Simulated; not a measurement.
AlN (rock salt, Fm-3m), PBE (plane waves, PAW). The conduction-band minimum lies at X, with 3 equivalent valleys. Second derivatives d²E/dk² of the lowest band at one valley (eV·Å²), along Cartesian directions:

```tsv
direction	d²E/dk²
[100]	13.22
[010]	22.98
[001]	22.98
[110]	18.10
[101]	18.10
[011]	22.93
```

Question: Find the principal effective masses, the density-of-states mass and the conductivity mass.

Answer: Off-diagonal terms follow from H_xy = H[110] − (H_xx + H_yy)/2, and m*/mₑ = 7.620 eV·Å² over each eigenvalue: 0.33, 0.33, 0.58. One valley's DOS mass (m₁m₂m₃)^(1/3) = 0.40, conductivity mass 3/(Σ 1/mᵢ) = 0.39 mₑ.

Question: What effective density of states Nc follows at 300 K for parabolic valleys?

Answer: Nc = 2.509e19 × 3 × (0.40)^(3/2) ≈ 1.9e19 cm⁻³.

This is a known high-pressure phase of the composition, computed here at zero pressure and temperature. Symmetry was held in the PBE relaxation; its stability against distortions is not shown here.

Potentials: the later of the program's two PAW sets.

Edges and masses are those of Kohn–Sham bands, whose gap is no quasiparticle gap.
